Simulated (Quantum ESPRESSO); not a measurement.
**Tl4CdI6: field gradients at the nuclei**

```
CdTl4I6
1.0
    9.40474     0.00000     0.00000
    0.00000     9.40474     0.00000
    0.00000     0.00000     9.96461
Tl Cd I
8 2 12
Direct
  0.15218   0.34782   0.25000
  0.84782   0.65218   0.75000
  0.65218   0.15218   0.25000
  0.34782   0.84782   0.75000
  0.84782   0.65218   0.25000
  0.15218   0.34782   0.75000
  0.34782   0.84782   0.25000
  0.65218   0.15218   0.75000
  0.00000   0.00000   0.00000
  0.50000   0.50000   0.50000
  0.80710   0.36367   0.50000
  0.19290   0.63633   0.50000
  0.63633   0.80710   0.50000
  0.36367   0.19290   0.50000
  0.30710   0.13633   0.00000
  0.69290   0.86367   0.00000
  0.13633   0.69290   0.00000
  0.86367   0.30710   0.00000
  0.00000   0.00000   0.28954
  0.00000   0.00000   0.71046
  0.50000   0.50000   0.21046
  0.50000   0.50000   0.78954
```
The cell comes from the Materials Project (a computed structure). It is Tl4CdI6 in P4/mnc; whether this form has been observed was not checked. Stability against distortions was not tested.

Convention: |Vzz| is the largest principal value, η_Q = (Vxx − Vyy)/Vzz, |C_Q| = |eQVzz/h|. Cores are frozen. Tl, Cd, I had no test against all-electron runs. Spin–orbit coupling is left out, a limit on Tl, I. Where η passes 0.9 the sign of Vzz means little. The structure is static (0 K, no zero-point motion).

Quadrupole moments taken as inputs (sizes, barn, from the tables of PySCF and pymatgen): ¹²⁷I 0.696.

Problem. What do the calculations give at each independent site (field gradients by a PBE PAW density (pw.x of a modified build of Quantum ESPRESSO, JTH datasets) with the all-electron reconstruction of Petrilli and co-workers, 20 Ha, k-mesh 3×3×3 through Γ)?

Solution. 
```
site                                  site symmetry  Vzz (10²¹ V/m²)   η_Q  ∣C_Q∣ (MHz)
------------------------------------  -------------  ---------------  ----  -----------
Tl (atoms 1, 2, 3, 4, 5, 6, …)                    2            -3.18  0.94            –
Cd (atoms 9, 10)                                4/m            -8.21  0.00            –
I1 (atoms 11, 12, 13, 14, 15, 16, …)              m             6.45  0.53   108 (¹²⁷I)
I2 (atoms 19, 20, 21, 22)                         4            21.42  0.00   360 (¹²⁷I)
```
